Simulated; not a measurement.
HPbBrO:
Space group Pnma (No. 62); a = 7.4040 Å, b = 4.0927 Å, c = 10.0105 Å, α = β = γ = 90.00°

```json
[
 {"atom": "H", "site": "4c", "symmetry": ".m.", "x": "0.1999", "y": "0.7500", "z": "0.1167"},
 {"atom": "Pb", "site": "4c", "symmetry": ".m.", "x": "0.1965", "y": "0.2500", "z": "0.9171"},
 {"atom": "Br", "site": "4c", "symmetry": ".m.", "x": "0.4441", "y": "0.2500", "z": "0.1807"},
 {"atom": "O", "site": "4c", "symmetry": ".m.", "x": "0.1215", "y": "0.7500", "z": "0.0395"}
]
```

Relaxed at zero pressure with r²SCAN+D4 in a plane-wave PAW code.

The volume is lowered by 6 % and shape and atoms relax at that volume. What pressure results, and how do the axes share the change?

2.4 GPa; a -1.8 %, b -1.5 %, c -2.8 %; the energy rises by 8 meV/atom.

The gap sampled on the k-mesh is 3.63 eV before. And after?

3.60 eV on the same k-mesh. The band path gives 3.61 eV before compression, so the mesh misses the band edges by about as much as the gap changes here.

Give the new structure.


Space group Pnma (No. 62); a = 7.2672 Å, b = 4.0313 Å, c = 9.7330 Å, α = β = γ = 90.00°

```json
[
 {"atom": "H", "site": "4c", "symmetry": ".m.", "x": "0.2050", "y": "0.7500", "z": "0.1205"},
 {"atom": "Pb", "site": "4c", "symmetry": ".m.", "x": "0.1996", "y": "0.2500", "z": "0.9147"},
 {"atom": "Br", "site": "4c", "symmetry": ".m.", "x": "0.4500", "y": "0.2500", "z": "0.1796"},
 {"atom": "O", "site": "4c", "symmetry": ".m.", "x": "0.1238", "y": "0.7500", "z": "0.0420"}
]
```

The phase is kept; no other phase was compared at this pressure.

The first step of the workflow began from a Materials Project structure, measured or hypothetical; the Crystallography Open Database copy checked does not list it. Its standing as an ambient phase is unchecked. Symmetry was held in the r²SCAN+D4 relaxation; of distortions, only those at the zone centre were tested, and only before compression. Scalar-relativistic: spin–orbit coupling is off unless named, which matters more the heavier the elements.

Potentials: the later of the program's two PAW sets.
